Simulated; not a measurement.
TaP (space group I4_1md)

```
TaP
1.0
   -1.65499     1.65499     5.63625
    1.65499    -1.65499     5.63625
    1.65499     1.65499    -5.63625
Ta P
2 2
Direct
  0.99935   0.49935   0.50000
  0.24935   0.24935   0.00000
  0.41665   0.91665   0.50000
  0.66665   0.66665   0.00000
```

The slice is a (001) plane (indices of the conventional cell) through the point (0.249, 0.249, 0.000) (fractional), spanned by u = [101] and v = [011] in vectors of this cell: u (3.31 Å) and v (3.31 Å, at 90° to u). It covers one period; positions are fractions (u, v).

The numbers are results of PBEsol (plane waves to 420 eV, PAW, scalar-relativistic), not measurements. k mesh 20×20×20. Near the nuclei the fields are pseudised (PAW); where an atom keeps semicore shells as valence, they peak there. At this level the bands of TaP touch or barely overlap. Spin-orbit coupling is left out, though Ta is heavy. TaP is run without spin polarisation. TaP was relaxed with its symmetry unable to fall. This structure of TaP comes from the Materials Project and wasn't matched to a measured cell, so whether it has been observed is unchecked.

Question: Sketch the electron localisation function (ELF) on this plane as a map.

Answer: 
```tsv
v \ u	0.00	0.11	0.21	0.32	0.43	0.54	0.64	0.75	0.86	0.96
0.96	x	x	0.68	0.18	0.29	0.35	0.16	0.51	x	x
0.86	x	0.73	0.49	0.18	0.43	0.49	0.23	0.31	0.72	x
0.75	0.53	0.39	0.19	0.37	0.64	0.68	0.48	0.20	0.30	0.51
0.64	0.15	0.17	0.32	0.59	0.71	0.72	0.65	0.42	0.20	0.15
0.54	0.31	0.34	0.48	0.63	0.66	0.66	0.66	0.54	0.38	0.31
0.43	0.25	0.29	0.45	0.63	0.68	0.68	0.66	0.52	0.33	0.26
0.32	0.17	0.16	0.24	0.54	0.70	0.72	0.62	0.33	0.16	0.17
0.21	0.69	0.59	0.24	0.28	0.58	0.62	0.39	0.19	0.48	0.68
0.11	x	0.70	0.59	0.17	0.36	0.43	0.19	0.40	0.73	x
0.00	x	x	0.68	0.18	0.28	0.35	0.16	0.53	x	x
```

Values: electron localisation function (ELF). Points within 0.5 Å of a nucleus are blanked (x), as the pseudised field means little there.
